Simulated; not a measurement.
Hf₂F₂N:
```yaml
crystal:
  lattice:
    - [3.26581, 0.00000, 0.00000]
    - [-1.63291, 2.82828, 0.00000]
    - [0.00000, 0.00000, 36.00000]
  atoms:
    - { symbol: F, position: [0.33333, 0.66667, 0.43097] }
    - { symbol: Hf, position: [0.66667, 0.33333, 0.46822] }
    - { symbol: N, position: [0.00000, 0.00000, 0.50000] }
    - { symbol: Hf, position: [0.33333, 0.66667, 0.53178] }
    - { symbol: F, position: [0.66667, 0.33333, 0.56903] }
```
Free-standing layer in the xy plane with vacuum along z and no interaction between images.

Relaxed with PBE.

Q: All from the unnamed program at the PBE level (PAW), unless another level is named. Give the electronic character.

A: metallic.

Q: And the gap with spin–orbit coupling?

A: none.

Q: And the work function?

A: 3.23 eV.

Space group P-3m1 (M2XT2 MXene (fcc sites)-type). The layer was typed in or built on a layer type; whether it exists free-standing was not checked. The cell was relaxed with PBE under the symmetry of its start; whether a distortion lowers the energy is not shown. The workflow began spin-polarised and lost its moments. Spin–orbit coupling is left out wherever it is not named.

Potentials: the later of the program's two PAW sets.
